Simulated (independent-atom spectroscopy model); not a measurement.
**X-ray reflectivity of W / Ta / Si**

Simulated: specular X-ray reflectivity by Parratt recursion with Névot-Croce roughness and Henke factors; no beam divergence or background; θ is the grazing angle of incidence, not 2θ. Photon energy 8047.8 eV; layers from the top.

```csv
layer,density (g/cm³),thickness (nm),roughness of its top (nm)
W,19.05,11.5,0.54
Ta,15.08,15.5,0.28
Si,2.33,substrate,0.93
```

```
θ (°)  log₁₀ R
 0.09    -0.01
 0.13    -0.02
 0.17    -0.02
 0.21    -0.03
 0.25    -0.04
 0.29    -0.05
 0.33    -0.06
 0.37    -0.07
 0.41    -0.09
 0.45    -0.11
 0.49    -0.16
 0.53    -0.27
 0.57    -0.43
 0.61    -0.90
 0.65    -1.11
 0.69    -1.54
 0.73    -1.48
 0.77    -1.33
 0.81    -1.65
 0.85    -1.95
 0.89    -1.90
 0.93    -2.26
 0.97    -2.68
 1.01    -2.24
 1.05    -2.21
 1.09    -2.47
 1.13    -2.55
 1.17    -2.51
 1.21    -2.76
 1.25    -3.34
 1.29    -3.22
 1.33    -3.04
 1.37    -3.14
 1.41    -3.17
 1.45    -3.07
 1.49    -3.12
 1.53    -3.40
 1.57    -3.79
 1.61    -3.90
 1.65    -3.95
 1.69    -4.00
 1.73    -3.83
 1.77    -3.68
 1.81    -3.71
 1.85    -3.88
 1.89    -4.10
 1.93    -4.33
 1.97    -4.68
 2.01    -4.99
 2.05    -4.70
```

The reflectivity stays below one half from 0.57° on. Away from its ends the grid shows 8 minima deeper than 0.02 in log₁₀ R, and log₁₀ R is -4.7 at 2.05°.
